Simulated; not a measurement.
EuNbO₃ (cubic perovskite, Pm-3m) under volume change, plane-wave PAW PBEsol, scaled uniformly.

```json
[
 {"V (Å³/atom)": "11.714", "E − E(relaxed) (meV/atom)": "(withheld)", "P (GPa)": "(withheld)"},
 {"V (Å³/atom)": "12.100", "E − E(relaxed) (meV/atom)": "(withheld)", "P (GPa)": "(withheld)"},
 {"V (Å³/atom)": "12.487", "E − E(relaxed) (meV/atom)": "7.4", "P (GPa)": "6.31"},
 {"V (Å³/atom)": "12.873", "E − E(relaxed) (meV/atom)": "0.0", "P (GPa)": "0.00"},
 {"V (Å³/atom)": "13.259", "E − E(relaxed) (meV/atom)": "6.6", "P (GPa)": "-5.36"},
 {"V (Å³/atom)": "13.645", "E − E(relaxed) (meV/atom)": "25.1", "P (GPa)": "-9.91"},
 {"V (Å³/atom)": "14.031", "E − E(relaxed) (meV/atom)": "53.8", "P (GPa)": "-13.77"}
]
```

### Question
What belongs in the gaps?

### Answer

- 12.100, E − E(relaxed) (meV/atom): 31.3
- 12.100, P (GPa): 13.73
- 11.714, E − E(relaxed) (meV/atom): 74.7
- 11.714, P (GPa): 22.47

### Question
What does a third-order Birch–Murnaghan fit give for V₀, B₀ and B′?

### Answer
V₀ = 12.87 Å³/atom, B₀ = 193 GPa, B′ = 4.4.

The workflow started from an entry of the Crystallography Open Database (COD, 500 K), which files this formula under 3 space groups. Whether it is the stable phase at ambient conditions was not checked. The cell was relaxed with PBEsol under the symmetry of its start; its stability against distortions is not shown here. The state shown is ferromagnetic. Of 4 collinear orders compared on coarse meshes, two antiferromagnetic ones came out lower by less than 1 meV/atom; this was treated as a tie and the ferromagnetic order was kept, so it is not a proven ground state. The 4f shell is in the valence, and the state reached may lie above the lowest one. No Hubbard U is applied. Spin–orbit coupling is left out wherever it is not named.

Potentials: the later of the program's two PAW sets.
